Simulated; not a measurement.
Input file for the program:

Input:
```yaml
crystal:
  lattice:
    - [0.0, 1.78167784, 1.78167784]
    - [1.78167784, 0.0, 1.78167784]
    - [1.78167784, 1.78167784, 0.0]
  atoms:
    - { symbol: Cu, position: [0.0, 0.0, 0.0] }
kpoints:
  mp_grid: { grid: [20, 20, 20] }
  band_path:
    path:
      - [[0.0, 0.0, 0.0], [0.5, 0.0, 0.5], [0.625, 0.25, 0.625]]  # Γ-X-U
      - [[0.375, 0.375, 0.75], [0.0, 0.0, 0.0], [0.5, 0.5, 0.5], [0.5, 0.25, 0.75], [0.5, 0.0, 0.5]]  # K-Γ-L-W-X
    npoints: 18
basis: { xc_grid: 2 }
hamiltonian:
  xc: pbe
  dispersion: d3bj
  pseudopotentials: { kind: paw }
scf:
  n_extra_bands: 8
  convergence: { dr2_threshold: 0.0000000001 }
  occupations: { method: gaussian, width: 0.1 }
checkpoint: { write: metal.run }
output:
  forces: true
  stress: true
  eigenvalues: true
  cutoff_correction: 700 eV
  dos:
    e_range: [-15.0, 12.0]
    de: 0.05
    nscf_kmesh: { grid: [30, 30, 30] }
    projected: { site_lists: { cell: [Cu] } }
```

Output (shortened):

```
Pseudopotential: Cu, paw, valence charge 19
Functional definition: PBE
Crystal: 1 atoms, lattice volume = 11.311 Å³
Basis set: ecut = 420 eV, 229 PW (Γ), exchange–correlation on 36×36×36 points (8 copies of the dense FFT grid, shifted against one another)
Bands: 18, of which v1, the nominal top of the filled ones, is band 10 counted from 1 (9 counted from 0)
Symmetry: 48 space group operations
Space group: Fm-3m (ITA 225), of the structure as read, at distance tolerance 2.2e-5 Å
k-points: 256 of 8000
SCF iter   1: F=—  HF=-6625.768615 eV  |F-HF|=—  |Δ(HF+E_count)|=         —  Δρ=1.41e-3  dr2=1.18e-4  ethr=1.77e-3  ⟨swp⟩=5.2  Hψ=22565  notcnv=0  defer=42
preconditioner: auto → none
SCF iter   2: F=—  HF=-6625.768657 eV  |F-HF|=—  |Δ(HF+E_count)|=   4.22e-5  Δρ=3.97e-4  dr2=4.20e-6  ethr=6.21e-7  ⟨swp⟩=2.1  Hψ=8247  notcnv=0  defer=92
SCF iter   3: F=—  HF=-6625.768672 eV  |F-HF|=—  |Δ(HF+E_count)|=   1.45e-5  Δρ=1.77e-4  dr2=1.25e-6  ethr=2.21e-8  ⟨swp⟩=2.6  Hψ=5944  notcnv=0  defer=92
SCF iter   4: F=—  HF=-6625.768671 eV  |F-HF|=—  |Δ(HF+E_count)|=   9.40e-7  Δρ=1.31e-5  dr2=4.42e-9  ethr=6.58e-9  ⟨swp⟩=2.3  Hψ=4995  notcnv=0  defer=92
SCF iter   5: F=—  HF=-6625.768671 eV  |F-HF|=—  |Δ(HF+E_count)|=   1.16e-8  Δρ=1.95e-6  dr2=8.38e-11  ethr=2.33e-11  ⟨swp⟩=2.2  Hψ=5923  notcnv=0  defer=92
SCF iter   6: F=-6625.768671 eV  HF=-6625.768671 eV  |F-HF|=0.00e0  |Δ(HF+E_count)|=  2.69e-10  Δρ=6.31e-8  dr2=1.38e-13  ethr=1.00e-12  ⟨swp⟩=7.4  Hψ=17519  notcnv=0
SCF 1 converged in 6 iterations: F = -6625.768671 eV  dr2 = 1.38e-13
NSCF: frozen V_eff on 110 k-points
NSCF: frozen V_eff on 752 k-points
SCF converged after 6 iterations
Free energy (F): -6625.768671 eV
Harris-Foulkes:  -6625.768671 eV  (|F-HF|=0.00e0)
Internal energy: -6625.767361 eV  (E = F + TS)
E sigma→0 (E₀):  -6625.768016 eV
Entropy (-TS):   -0.001310 eV (-1.310 meV/atom)
Estimated correction to a cutoff of 700 eV: -0.003658 eV
Fermi energy:    17.702275 eV
--- Per-component energies (eV) ---
  E_band       = -343.544324
  E_kinetic    = 300.544069
  E_local      = -3970.455100  (includes V_loc(G=0)·N_el)
  E_nonlocal   = 389.268948
  E_hartree    = 1751.948841
  E_xc         = -89.991353
  E_vxc        = -116.164969  (∫ρ·V_xc dr)
  E_paw        = -1662.243348  (= ΣΔE_a)
  E_vpaw       = -450.635192  (= ΣTr[D̂ρ^β])
  E_aug_tail   = 0.000240  (compensation charges beyond the density's cutoff)
  E_ewald      = -3344.229761
  E_disp       = -0.609897  (pairwise vdW)
  E_smearing   = -0.001310  (= −TS)
  E_closure    =  0.000000  (closes the sum)
  Σ components = -6625.768671   (vs F -6625.768671, Δ=0.00e0)
  [band-id]    e_kinetic+e_local+e_nonlocal+2·e_hartree+e_vxc+e_vpaw+e_augmentation_tail = -343.544322   (vs E_band -343.544324, Δ=2.45e-6)
--- Forces (eV/Å), atoms counted from 1 ---
  atom   1  Cu     0.00000000     0.00000000     0.00000000
  max |Σ_I F_I| component: 0.0 eV/Å
--- Stress (GPa, compression-positive) ---
        0.001635       0.000000       0.000000
        0.000000       0.001635       0.000000
        0.000000       0.000000       0.001635
  P = ⅓ Tr σ = 0.0016 GPa (0.016 kbar)
--- Band table (eV; the first three rows and the last of 256) ---
  k-point 0: bands = ["-94.9633", "-52.2639", "-52.2639", "-52.2639", "7.9719", "14.5824", "14.5824", "14.5824", "15.4739", "15.4739", "40.6742", "43.5082", "43.5082", "43.5082", "46.0434", "46.0434", "46.0434", "49.7772"]
  k-point 1: bands = ["-94.9629", "-52.2670", "-52.2644", "-52.2644", "8.0662", "14.5611", "14.6013", "14.6013", "15.4663", "15.4663", "40.2058", "42.2336", "43.1997", "43.1997", "46.4839", "46.4839", "47.2465", "50.2833"]
  k-point 2: bands = ["-94.9617", "-52.2761", "-52.2657", "-52.2657", "8.3462", "14.5020", "14.6518", "14.6518", "15.4491", "15.4491", "38.2280", "41.4997", "42.6031", "42.6031", "47.4424", "47.4424", "47.8481", "51.9913"]
  k-point 255: bands = ["-94.9409", "-52.3487", "-52.3487", "-52.3132", "13.3638", "14.0227", "14.0227", "15.4249", "16.2451", "24.0653", "24.0653", "26.2341", "26.8735", "46.5293", "46.5293", "47.7871", "52.6696", "65.7274"]
```

Cost: roughly 12 core-seconds on shared cores.

The PBE+D3(BJ) relaxation kept the symmetry of its start. The run is not spin-polarised. The pairwise dispersion correction was not fitted to metals.

Potentials: the later of the program's two PAW sets.

The program is a plane-wave DFT code.
